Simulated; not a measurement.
CdAs2:
```
CELL_PARAMETERS angstrom
     -4.06993     4.06993     2.37840
      4.06993    -4.06993     2.37840
      4.06993     4.06993    -2.37840
ATOMIC_POSITIONS crystal
  Cd 0.75000 0.25000 0.50000
  Cd 0.00000 0.00000 0.00000
  As 0.37500 0.56305 0.68805
  As 0.31305 0.12500 0.68805
  As 0.87500 0.68695 0.31195
  As 0.43695 0.62500 0.31195
```

Relaxed with PBE. Special points in fractions of this cell's reciprocal vectors: Γ (0.000, 0.000, 0.000); X (0.000, 0.000, 0.500); M (-0.500, 0.500, 0.500); Z (0.335, 0.335, -0.335); Z0 (-0.335, 0.665, 0.335); P (0.250, 0.250, 0.250); N (0.000, 0.500, 0.000).

Problem. List the band energies nearest the valence-band maximum at these points for DFT-PBE with PAW potentials.

Solution. In eV from the valence-band maximum; about four levels below and three above (degenerate sets whole), none deeper than 8.9 eV; points with the same levels are listed once.

```csv
k,below,above
Γ,-1.95 -1.91 -0.83 -0.83,0.21 2.98 3.23 3.23
X,-1.88 -1.44 -1.25 -0.65,1.49 2.02 2.03
M,-0.84 -0.84 -0.44 0.00,0.85 1.60 1.60
Z,-1.84 -0.78 -0.76 -0.74,0.14 2.20 3.03
P,-1.91 -1.91 -0.58 -0.58,2.23 2.23 2.78 2.78
N,-2.23 -1.60 -1.10 -0.71,1.96 2.44 2.61
```

Space group I4_122. The first step of the workflow began from a Materials Project structure, measured or hypothetical; the Crystallography Open Database copy checked does not list it. Its standing as an ambient phase is unchecked. The cell was relaxed with PBE under the symmetry of its start; its stability against distortions is not shown here. Spin–orbit coupling is left out wherever it is not named.

Potentials: the later of the program's two PAW sets.
